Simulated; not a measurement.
BaTe:
```xyz
2
Lattice="0.0000 3.5317 3.5317 3.5317 0.0000 3.5317 3.5317 3.5317 0.0000" Properties=species:S:1:pos:R:3 pbc="T T T"
Ba     0.0000     0.0000     0.0000
Te     3.5317     3.5317     3.5317
```

Relaxed with r²SCAN.

Q: Give charges and volumes of the independent atoms from Bader basins, r²SCAN in a plane-wave PAW code.

A: 

| atom | Bader charge (e) | Bader volume (Å³) |
|---|---|---|
| Ba1 | +1.43 | 30.2 |
| Te2 | -1.43 | 57.9 |

Space group Fm-3m (rock salt). The cell was relaxed with r²SCAN under the symmetry of its start; of distortions, only those at the zone centre were tested. Scalar-relativistic: spin–orbit coupling is off unless named, which matters more the heavier the elements.

Potentials: the later of the program's two PAW sets.
